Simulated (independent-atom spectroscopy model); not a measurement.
Computed as the mass-weighted sum of elemental attenuation coefficients from the Elam tables. Densities come from database cells, mostly DFT-relaxed, and some compounds are hypothetical. Photon energy 5 keV.

**Question.** Order these materials by μ/ρ (cm²/g), smallest first.
A. AsH₃OF₆ (3.061 g/cm³)
B. Ho₆Fe₂₃ (8.669 g/cm³)
C. Nb₄VS₈ (4.727 g/cm³)
D. Lu₃Al (9.259 g/cm³)

**Answer.** A (137.0), B (260.5), C (419.6), D (478.9).
